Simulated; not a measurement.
CmBi (rocksalt structure)

Level of theory: DFT, PBE, scalar-relativistic, collinear spin; plane waves to 420 eV with PAW datasets, Γ-centred 10×10×10 mesh, 0.05 eV Gaussian smearing; PAW files: the program's generated set soft_2.

```yaml
crystal:
  lattice:
    - [0.00000, 3.22940, 3.22940]
    - [3.22940, 0.00000, 3.22940]
    - [3.22940, 3.22940, 0.00000]
  atoms:
    - { symbol: Cm, position: [0.50000, 0.50000, 0.50000] }
    - { symbol: Bi, position: [0.00000, 0.00000, 0.00000] }
```

The compound is reported in the structure type of the start.

The geometry is fixed. Moments are started on Cm in several ways. q is the propagation vector of an order in a doubled cell, in units of this cell's reciprocal vectors; doubled cells take an equivalent mesh or are counted from a ferromagnetic run in the same cell, unless said otherwise. Energies count from the first row, the state in which the cell was relaxed.

The starts:
- ferromagnetic
- no spin polarisation
- antiparallel, q = (0, 0, 1/2)
- antiparallel, q = (0, 1/2, 1/2)

(1) Which start ends lowest?

Answer:

(1) Lowest, alike within 0.5 meV/atom: ferromagnetic; antiparallel, q = (0, 0, 1/2), though «antiparallel, q = (0, 1/2, 1/2)» lies within 1.1 meV/atom, too near to part.

```tsv
start	largest typed moment (μB)	ΔE (meV/atom)	gap on the mesh (eV)	P (GPa)	final spin moments (μB)
ferromagnetic	7.50	0.0	metal	0.0	Cm 6.81; Bi -0.06
no spin polarisation	0.00	2672.4	metal	-3.4	none
antiparallel, q = (0, 0, 1/2)	7.00	0.3	metal	0.1	Cm 6.79, -6.79
antiparallel, q = (0, 1/2, 1/2)	7.00	1.1	metal	0.0	Cm 6.77, -6.77
```

The row without spin polarisation prices the pairing of the open shell's electrons, not a magnetic ordering energy.

Only orders that fit these small cells were tried, so the real crystal's order may be another.

Hund's first rule gives Cm³⁺ with 7 f electrons 7 unpaired spins, a spin moment of 7 μB; the run has 6.81 μB on Cm (atomic spheres) and 7.20 f electrons on orthogonalised orbitals. The moment is close to the ion's, so in this run the shell is localised and nearly fully polarised.

Without a U the 5f levels of Cm lie too near the Fermi level, so their share of the states there, and what hangs on it, is overstated. Scalar-relativistic only: spin–orbit splittings of the heavy atoms' levels are missing. Site moments are of spin, integrated over atomic spheres.

The open shells may stand above their lowest state.

Run times: 6 of the runs behind this (inputs of 2 to 4 atoms) took 3.1 to 41 s of wall time each (median 20 s), on 2 threads (processor not recorded). The program was a development build.
